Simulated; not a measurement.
Mn₃Si:
```cif
data_Mn3Si
_chemical_formula_sum 'Mn3 Si1'
_space_group_name_H-M_alt 'P 1'
_space_group_IT_number 1
_cell_length_a 3.99123
_cell_length_b 3.99123
_cell_length_c 3.99123
_cell_angle_alpha 60.000
_cell_angle_beta 60.000
_cell_angle_gamma 60.000
loop_
_space_group_symop_operation_xyz
  'x, y, z'
loop_
_atom_site_label
_atom_site_type_symbol
_atom_site_fract_x
_atom_site_fract_y
_atom_site_fract_z
_atom_site_occupancy
Mn1 Mn 0.25000 0.25000 0.25000 1
Mn2 Mn 0.75000 0.75000 0.75000 1
Mn3 Mn 0.50000 0.50000 0.50000 1
Si1 Si 0.00000 0.00000 0.00000 1
```
The run started spin-polarised and ended ferrimagnetic, with a net moment of 1.0 μB per cell.

Relaxed with r²SCAN.

Task: Which orbitals make up the states near the Fermi level in plane-wave PAW r²SCAN?

Result: Within 0.5 eV of the Fermi level: Mn 3d 93 %. Projections are on Löwdin-orthogonalised atomic valence shells; empty p or d shells of many metals are not among them.

Task: Tabulate the density of states.

Result: States/eV per cell of 4 atoms, in 0.25 eV bins, energy from the Fermi level.

```tsv
E (eV)	total	Mn 3d	Si 3p	Mn 4s
-7.85	0.00	0.00	0.00	0.00
-7.60	0.00	0.00	0.00	0.00
-7.35	0.10	0.01	0.05	0.03
-7.10	0.41	0.05	0.20	0.14
-6.85	1.29	0.28	0.61	0.34
-6.60	2.77	0.79	1.22	0.59
-6.35	1.72	0.55	0.73	0.32
-6.10	0.72	0.31	0.26	0.08
-5.85	1.01	0.42	0.39	0.15
-5.60	1.38	0.61	0.52	0.20
-5.35	2.10	1.17	0.69	0.20
-5.10	2.51	1.52	0.76	0.18
-4.85	3.58	2.20	1.11	0.21
-4.60	2.89	1.72	0.92	0.19
-4.35	2.62	1.43	0.83	0.29
-4.10	1.29	0.80	0.28	0.18
-3.85	3.93	2.99	0.41	0.44
-3.60	4.00	3.42	0.27	0.19
-3.35	7.60	7.01	0.28	0.13
-3.10	3.70	3.03	0.44	0.08
-2.85	3.73	3.15	0.30	0.12
-2.60	4.73	4.17	0.27	0.09
-2.35	5.27	4.67	0.28	0.07
-2.10	4.99	4.43	0.23	0.07
-1.85	6.40	5.59	0.25	0.14
-1.60	4.88	4.15	0.32	0.10
-1.35	3.98	3.56	0.18	0.08
-1.10	4.58	4.13	0.25	0.06
-0.85	3.92	3.54	0.23	0.04
-0.60	2.33	2.15	0.05	0.03
-0.35	1.88	1.73	0.03	0.04
-0.10	1.90	1.73	0.03	0.08
0.15	2.64	2.47	0.03	0.06
0.40	2.06	1.95	0.05	0.02
0.65	2.92	2.77	0.05	0.03
0.90	5.45	5.12	0.18	0.06
1.15	7.85	7.20	0.36	0.18
1.40	4.38	3.94	0.23	0.12
1.65	4.07	3.52	0.31	0.13
1.90	5.14	4.46	0.38	0.14
2.15	3.54	2.94	0.32	0.13
2.40	2.45	1.85	0.28	0.14
2.65	2.20	1.57	0.29	0.14
2.90	1.73	1.11	0.30	0.12
3.15	1.53	0.89	0.31	0.10
3.40	1.41	0.74	0.32	0.09
3.65	1.25	0.59	0.32	0.08
3.90	1.06	0.44	0.29	0.09
4.15	0.87	0.34	0.27	0.08
4.40	0.82	0.29	0.33	0.06
4.65	0.35	0.11	0.13	0.03
```

Space group Fm-3m. The first step of the workflow began from a Materials Project structure, measured or hypothetical; the Crystallography Open Database files this formula in space group No. 225, but the cells were not matched. Whether it is the stable phase at ambient conditions was not checked. Symmetry was held in the r²SCAN relaxation, as lowered by the spin order; its stability against distortions is not shown here. The final state is ferrimagnetic, chosen from 3 collinear starts compared on coarse meshes (ties went to the first, and starts can fall back to one state), not a proven ground state. Other orbital occupations within this spin state were not tried. For itinerant 3d metals, meta-GGAs of the SCAN family and hybrids are commonly reported to give too large moments.

Potentials: the later of the program's two PAW sets.
